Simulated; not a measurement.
# Sr3Al2O: balancing the decomposition

Computed with DFT PBE, scalar-relativistic, plane waves, PAW. Settings: cutoff 420 eV, Γ-centred meshes spaced at most about 0.3 Å⁻¹, and about 0.25 Å⁻¹ or finer for metals (2π included), Gaussian smearing. No spin polarisation.

Energies over the elements count from the elements' standard structures at the same level (O₂ as a molecule), with no fitted energy shifts.

All energies are static (0 K, no zero-point motion). A magnetic state wasn't ruled out in cells without spin, among them Sr3Al2O P-6m2.

A trial structure of Sr3Al2O (reached from: random cell; relaxed: space group P-6m2 (No. 187), a = 5.392 Å, c = 10.546 Å) has a formation energy of -0.460 eV/atom. At its composition the lowest mixture among the elements and 16 reference phases computed alike (known compounds that weren't computed, and may change it: AlO, Sr2Al6O11) consists of these:

```tsv
phase	source	ΔE_f (eV/atom)
Sr (solid)	element	0.000
Sr5Al9 (R-3m)	COD	-0.258
SrO (Fm-3m)	COD	-2.719
```

Problem. Write the balanced decomposition and find its energy per atom, per formula unit and per mole of formula units.

Solution. Balancing Sr, Al and O gives 9 Sr3Al2O → 8 Sr + 2 Sr5Al9 + 9 SrO. The left side holds 54 atoms, and the products take 8/54 (Sr), 28/54 (Sr5Al9) and 18/54 (SrO) of them. The mixture therefore lies at 8/54 × (0.000) + 28/54 × (-0.258) + 18/54 × (-2.719) = -1.040 eV/atom. The reaction energy is -1.040 − (-0.460) = -0.580 eV/atom. Times 6 atoms that is -3.480 eV per Sr3Al2O, and times 96.485 it is -336 kJ per mole of Sr3Al2O. Decomposition is downhill, so the trial structure is unstable against this mixture.
